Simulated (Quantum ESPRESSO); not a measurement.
```xyz
2
Lattice="2.1273 -1.2283 0.0000 2.1273 1.2283 0.0000 -1.3791 0.0000 3.5028" Properties=species:S:1:pos:R:3 pbc="T T T"
C      3.5455     0.0000     0.0003
C     -0.6700     0.0000     3.5025
```
The geometry is a computed Materials Project entry, not a measured one. It is C in C2/m; whether this form has been observed was not checked. Stability against distortions was not tested. The layers lie 3.5 Å apart; this gap hangs on dispersion, and neither it nor the stacking was checked against the measured crystal.

With PBE (a modified build of Quantum ESPRESSO; gradients by PAW reconstruction on its ground state; JTH PAW datasets, 20 Ha):

```csv
quantity,PBE
Vzz C (a.u.),0.316
```

Cores are frozen. Against all-electron runs on small test molecules, this scheme's |Vzz| missed by +9 % on C.

Problem. What does the LDA, on its own JTH datasets and the same geometry, give?

Solution. 
| quantity | LDA | LDA − PBE |
|---|---|---|
| Vzz C (a.u.) | 0.329 | +0.013 |

As single numbers, gradients under 0.02 a.u. lie near what cutoff and mesh leave (some 0.003 a.u. in our sweeps).
